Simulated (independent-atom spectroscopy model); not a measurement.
# X-ray reflectivity of MoS₂ / Ir / ZrO₂ / CeO₂ / GaN

Model calculation of the specular X-ray reflectivity by Parratt recursion with Névot-Croce roughness and Henke factors; no beam divergence or background; θ is the grazing angle of incidence, not 2θ. Photon energy 10000 eV; layers from the top.

```csv
layer,density (g/cm³),thickness (nm),roughness of its top (nm)
MoS₂,4.6,7.5,0.8
Ir,19.77,52.7,0.27
ZrO₂,5.37,30.8,0.9
CeO₂,6.24,3.97,0.3
GaN,6.15,substrate,0.41
```

```tsv
θ (°)	log₁₀ R
0.06	-0.01
0.07	-0.01
0.08	-0.01
0.09	-0.01
0.1	-0.01
0.11	-0.01
0.12	-0.02
0.13	-0.02
0.14	-0.02
0.15	-0.02
0.16	-0.02
0.17	-0.03
0.18	-0.03
0.19	-0.03
0.2	-0.03
0.21	-0.04
0.22	-0.04
0.23	-0.04
0.24	-0.05
0.25	-0.05
0.26	-0.06
0.27	-0.06
0.28	-0.07
0.29	-0.08
0.3	-0.09
0.31	-0.10
0.32	-0.11
0.33	-0.12
0.34	-0.14
0.35	-0.15
0.36	-0.17
0.37	-0.18
0.38	-0.19
0.39	-0.21
0.4	-0.22
0.41	-0.24
0.42	-0.26
0.43	-0.30
0.44	-0.36
0.45	-0.47
```

The reflectivity stays below one half from 0.44° on. Away from its ends the grid shows no minima deeper than 0.02 in log₁₀ R, and log₁₀ R is -0.5 at 0.45°. Above the critical angle this step would barely resolve the fastest fringes.
